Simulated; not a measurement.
Here is the system:

AlN:
```
AlN
1.0
    0.00000     2.01885     2.01885
    2.01885     0.00000     2.01885
    2.01885     2.01885     0.00000
Al N
1 1
Cartesian
  2.01885   2.01885   2.01885
  0.00000   0.00000   0.00000
```

This is the r²SCAN-relaxed structure.

Problem. All from r²SCAN (plane waves, PAW), unless another level is named. Predict the Born charges (a third of the trace).

Solution. Al +2.97, N -2.97 e.

Problem. Predict the Bader charges.

Solution. Al +2.54, N -2.54 e.

Problem. Predict the static dielectric constant ε0 (ions relaxed, cell fixed).

Solution. 17.9.

Problem. And the electronic dielectric constant ε∞ (DFPT)?

Solution. 4.75.

Space group Fm-3m (rock salt). This is a known high-pressure phase of the composition, computed here at zero pressure and temperature. The r²SCAN relaxation kept the symmetry of its start; phonons on a q-mesh show no instability.

Potentials: the later of the program's two PAW sets.
